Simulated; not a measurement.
Consider the following.

AlN:
```
AlN
1.0
    0.00000     2.02263     2.02263
    2.02263     0.00000     2.02263
    2.02263     2.02263     0.00000
Al N
1 1
Direct
  0.50000   0.50000   0.50000
  0.00000   0.00000   0.00000
```

This is the PBEsol-relaxed structure.

Task: All from the unnamed program at the PBEsol level (PAW), unless another level is named. Give the vibrational entropy at 300 K.

Result: 10.5 J/(K·mol of atoms).

Task: And the Young's modulus?

Result: 530 GPa.

Space group Fm-3m (rock salt). This is a known high-pressure phase of the composition, computed here at zero pressure and temperature. The PBEsol relaxation kept the symmetry of its start; phonons on a q-mesh show no instability.

Potentials: the later of the program's two PAW sets.
